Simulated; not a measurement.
# How hard is it to compress?

Bulk modulus and its pressure derivative give the pressure that a small compression needs; a soft, simple solid makes a sensitive pressure gauge, a stiff one a good anvil or seat.

The yardstick is MgO. Hydrostatic compression by 5 % of the volume (V₀/V = 1.0526), no change of phase.

### Data

Methods, by column: B₀, B₀′: r²SCAN, Birch–Murnaghan fit of energy against volume; volume per atom: r²SCAN, relaxed cell.

Model: linear estimate = B₀ × compression; P = (B₀/B₀′)[(V₀/V)^B₀′ − 1]; modulus under load = B₀ + B₀′P; relative pressure = P/P_ref.

| crystal | B₀ (GPa) | B₀′ | V (Å³/atom) | linear estimate (GPa) | Murnaghan pressure (GPa) | modulus there (GPa) | pressure (relative) |
|---|---|---|---|---|---|---|---|
| AgZn (CsCl type) | 107 | 5.4 | 15.49 | 5.4 | 6.320 | 141 | 0.66 |
| MgO (rock salt), reference | 167 | 4.1 | 9.29 | 8.4 | 9.527 | 206 | 1.00 |
| MgLa (CsCl type) | 33.9 | 3.4 | 31.44 | 1.7 | 1.898 | 40.4 | 0.199 |
| MgSe (zinc blende) | 49.6 | 4.0 | 26.29 | 2.5 | 2.822 | 60.9 | 0.30 |
| Li3Pb (Fm-3m, cF16) | 27.2 | 3.9 | 18.54 | 1.4 | 1.544 | 33.2 | 0.162 |

Started from generated or typed cells, with no claim that the phase is known: MgSe (zinc blende). Runs started from generated or typed cells of the structure named: MgO. Not checked to be the ambient phase: AgZn (CsCl type); MgLa (CsCl type); Li3Pb (Fm-3m, cF16). Spin–orbit coupling is left out unless named.

### Worked example

The steps for MgLa (CsCl type):

1. linear estimate: 33.9 × 5/100 = 1.7 GPa
2. P = (33.9/3.4) × (1.0526^3.4 − 1) = 1.898 GPa
3. modulus there: 33.9 + 3.4 × 1.898 = 40.4 GPa
4. relative pressure: 1.898/9.527 = 0.199

### Result

By relative pressure (highest first): MgO (1.00 ± 0.051), AgZn (CsCl type) (0.66 ± 0.034), MgSe (zinc blende) (0.30 ± 0.015), MgLa (CsCl type) (0.199 ± 0.010), Li3Pb (Fm-3m, cF16) (0.162 ± 0.0083). The ± follows from allowances picked for this note (B₀ 5 %, B₀′ 0.4), carried to first order and added in quadrature, each row's own inputs moving alone; ≈ joins neighbours closer than their two ± added in quadrature.

### Caveats

B₀′ is the least certain number of such a fit, often by half a unit. Where several phases of a formula are at hand, those over 0.1 eV/atom above the lowest were not drawn (by r²SCAN where it compared them, else by the largest value; a layered or molecular lowest phase counts only with a dispersion term); other phases could lie lower still. Rows are perfect crystals in the structures named, stable or not; films, defects and interfaces will differ. The rows are a sample and no shortlist: familiar crystals first, some related and some not, whatever their agreement with measurement; tables with many equal figures were not kept. Limits of the draw: no layered crystals, B₀′ of 2 to 8; no unfamiliar magnets, and cubic perovskites only if shown or known to be stable. As a rule kept out of such tables: 4f compounds, open-shell compounds run without a Hubbard term, cells found unstable in the tests at hand, cells close to a higher symmetry, and runs set to a pressure or over 12 % in volume from the crystal's fullest run.
